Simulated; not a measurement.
Problem. K2Se (anti-fluorite, Fm-3m) is relaxed with PBE (plane waves, PAW). What lattice parameters of the conventional cell result?

Solution. a = 7.746 Å.

Problem. Is it a metal or does it have a gap at this level?

Solution. A gap of 2.09 eV, indirect.

The workflow started from an entry of the Crystallography Open Database (COD). Its standing as an ambient phase is unchecked. Symmetry was held in the PBE relaxation; whether a distortion lowers the energy is not shown. Spin–orbit coupling is left out wherever it is not named.

Potentials: the later of the program's two PAW sets.
